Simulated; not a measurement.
Values for one crystal, relaxed and computed with DFT-r²SCAN with PAW potentials; other levels are named.

- Volume per atom: 11.35 Å³
- Band gap: 2.29 eV (direct)
- Valence-band maximum: at Γ
- Conduction-band minimum: at Γ
- Formation energy from the elements (no fitted shifts): -0.33 eV/atom

Which compound is it?
A) ZnGa2O4, spinel
B) Mg2Ge, anti-fluorite
C) ZnGeN2, Pna2_1 (Zn on 4a, Ge on 4a, N on 4a, N on 4a)
D) GeTe, R3m (Ge on 3a, Te on 3a)

C, ZnGeN2, Pna2_1 (Zn on 4a, Ge on 4a, N on 4a, N on 4a)

The cell was relaxed with r²SCAN under the symmetry of its start. The references are the lowest solids computed at this level, not always the standard phases (solids in place of the gases). Spin–orbit coupling is left out wherever it is not named.

Potentials: the earlier of the program's two PAW sets.
